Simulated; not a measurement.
TaNO:
```
TaNO
1.0
    4.97142     0.00000     0.00000
    0.00000     5.03484     0.00000
   -0.86818     0.00000     5.11293
Ta N O
4 4 4
Direct
  0.29302   0.45473   0.71610
  0.70698   0.54527   0.28390
  0.70698   0.95473   0.78390
  0.29302   0.04527   0.21610
  0.44435   0.74401   0.97887
  0.55565   0.25599   0.02113
  0.55565   0.24401   0.52113
  0.44435   0.75599   0.47887
  0.06217   0.32583   0.34691
  0.93783   0.67417   0.65309
  0.93783   0.82583   0.15309
  0.06217   0.17417   0.84691
```

Relaxed with r²SCAN.

Question: Decompose the optical modes at the zone centre into irreducible representations, and say which are infrared and Raman allowed.

Answer: Point group 2/m: Γ_opt = 9Ag + 8Au + 9Bg + 7Bu. Infrared: Au, Bu. Raman: Ag, Bg.

Question: Assign frequencies (DFPT, the unnamed program at the r²SCAN level (PAW); without the LO–TO term).

Answer: Ag 130, Ag 144, Bg 145, Au 162, Bg 175, Ag 186, Au 196, Bu 257, Ag 260, Bg 262, Au 270, Bu 272, Bu 375, Bg 377, Ag 415, Bu 423, Ag 426, Au 431, Au 445, Bu 487, Bg 501, Ag 502, Au 514, Bg 524, Bu 549, Au 628, Ag 658, Bg 692, Bg 740, Ag 760, Bu 773, Au 828, Bg 845 cm⁻¹.

Subscripts of B labels follow the axes of the standard setting.

Space group P2_1/c. The first step of the workflow began from a Materials Project structure, measured or hypothetical; the Crystallography Open Database files this formula in space group No. 14, but the cells were not matched. Its standing as an ambient phase is unchecked. Symmetry was held in the r²SCAN relaxation; of distortions, only those at the zone centre were tested. The run is not spin-polarised. Scalar-relativistic: spin–orbit coupling is off unless named, which matters more the heavier the elements.

Potentials: the later of the program's two PAW sets.
